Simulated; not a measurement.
Monolayer CuF$_{2}$ (flat square MX2-type, P4/mmm in the vacuum cell, 6 atoms) under equal strain ε along x and y, atoms relaxed, plane-wave PAW r²SCAN+D4. Strained cells keep size and symmetry, so buckling is not allowed; words on stability below refer to the unstrained layer.

```csv
ε (%),tension xx (N/m),gap on the k-mesh (eV)
-4,-6.54,1.93
-2,?,?
0,0.00,1.99
2,2.23,1.94
4,3.95,1.83
```

Question: Fit the shown tensions and predict the withheld one.

Answer: A parabola gives σ = -0.03 + 130.9ε + (-794)ε² N/m, whose slope estimates C11 + C12. At ε = -0.02 that is -2.97 N/m. The run itself gave -2.87 N/m.

Question: Do the same for the gap, with a straight line.

Answer: E_g = 1.93 + (-1.04)ε eV gives 1.95 eV. The run gave 1.97 eV. The closeness says little for the line: the gap is largest near zero strain and falls on both sides, so a straight line misses its shape and the slope is no deformation potential.

The layer was typed in or built on a layer type; whether it exists free-standing was not checked. It is flat by the symmetry kept. The r²SCAN+D4 relaxation kept the symmetry of its start, as lowered by the spin order; whether a distortion lowers the energy is not shown. Spin order of the final state: antiferromagnetic, chosen from 4 collinear starts compared on coarse meshes (ties went to the first, and starts can fall back to one state), not a proven ground state. Other orbital occupations within this spin state were not tried. No Hubbard U is applied.

Potentials: the later of the program's two PAW sets.
